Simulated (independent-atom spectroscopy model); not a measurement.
## X-ray reflectivity of LiNbO₃ / SrTiO₃

Calculated: specular X-ray reflectivity by Parratt recursion with Névot-Croce roughness and Henke factors; no beam divergence or background; θ is the grazing angle of incidence, not 2θ. Photon energy 8047.8 eV; layers from the top.

```
 layer  density (g/cm³)  thickness (nm)  roughness of its top (nm)
LiNbO₃             4.16            31.8                       0.52
SrTiO₃             5.12       substrate                        0.3
```

```csv
θ (°),log₁₀ R
0.08,-0.01
0.11,-0.01
0.14,-0.02
0.17,-0.02
0.2,-0.03
0.23,-0.05
0.26,-0.07
0.29,-0.30
0.32,-0.52
0.35,-1.55
0.38,-1.30
0.41,-1.44
0.44,-1.99
0.47,-1.99
0.5,-1.88
0.53,-2.14
0.56,-2.56
0.59,-2.45
0.62,-2.36
0.65,-2.57
0.68,-2.96
0.71,-2.90
0.74,-2.75
0.77,-2.87
0.8,-3.25
0.83,-3.33
0.86,-3.12
0.89,-3.14
0.92,-3.43
0.95,-3.72
0.98,-3.51
1.01,-3.40
1.04,-3.58
1.07,-3.97
1.1,-3.93
1.13,-3.70
1.16,-3.75
1.19,-4.07
1.22,-4.33
1.25,-4.06
1.28,-3.95
1.31,-4.14
1.34,-4.56
1.37,-4.49
1.4,-4.23
1.43,-4.26
1.46,-4.59
1.49,-4.92
1.52,-4.59
1.55,-4.45
```

The reflectivity stays below one half from 0.32° on. Away from its ends the grid shows 10 minima deeper than 0.02 in log₁₀ R, and log₁₀ R is -4.4 at 1.55°.
